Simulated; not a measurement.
In$_{2}$Bi:
```
CELL_PARAMETERS angstrom
      5.54545     0.00000     0.00000
     -2.77273     4.80250     0.00000
      0.00000     0.00000     6.53205
ATOMIC_POSITIONS crystal
  In 0.00000 0.00000 0.00000
  In 0.00000 0.00000 0.50000
  In 0.33333 0.66667 0.75000
  In 0.66667 0.33333 0.25000
  Bi 0.33333 0.66667 0.25000
  Bi 0.66667 0.33333 0.75000
```

Relaxed with r²SCAN. Special points in fractions of this cell's reciprocal vectors: Γ (0.000, 0.000, 0.000); M (0.500, 0.000, 0.000); K (0.333, 0.333, 0.000); A (0.000, 0.000, 0.500); L (0.500, 0.000, 0.500); H (0.333, 0.333, 0.500).

Problem. List the band energies nearest the Fermi level at these points for r²SCAN in a plane-wave PAW code.

Solution. In eV from the Fermi level; about four levels below and three above (degenerate sets whole), none deeper than 8.9 eV; points with the same levels are listed once. The Fermi level is from a 9×9×7 k-mesh with 0.1 eV Gaussian smearing (10.06 eV on the code's own scale); a 13×13×10 mesh puts it at 10.14 eV, so on which side of it the Γ levels at ±0.01 eV lie is not settled.

| k | below | above |
|---|---|---|
| Γ | -1.75 -1.75 -0.71 -0.01 | 0.01 0.01 0.33 |
| M | -3.58 -1.71 -1.33 -1.28 | 1.51 1.79 2.08 |
| K | -3.01 -3.01 -0.64 -0.18 -0.18 | 1.99 2.60 2.60 |
| A | -0.09 -0.09 -0.09 -0.09 | 3.82 3.82 5.31 5.31 |
| L | -3.03 -3.03 -0.07 -0.07 | 1.03 1.03 2.56 2.56 |
| H | -0.31 -0.31 -0.12 -0.12 | 0.15 0.15 1.12 1.12 |

Space group P6_3/mmc. The workflow started from an entry of the Crystallography Open Database (COD). Whether it is the stable phase at ambient conditions was not checked. The r²SCAN relaxation kept the symmetry of its start; its stability against distortions is not shown here. Scalar-relativistic: spin–orbit coupling is off unless named, which matters more the heavier the elements.

Potentials: the later of the program's two PAW sets.
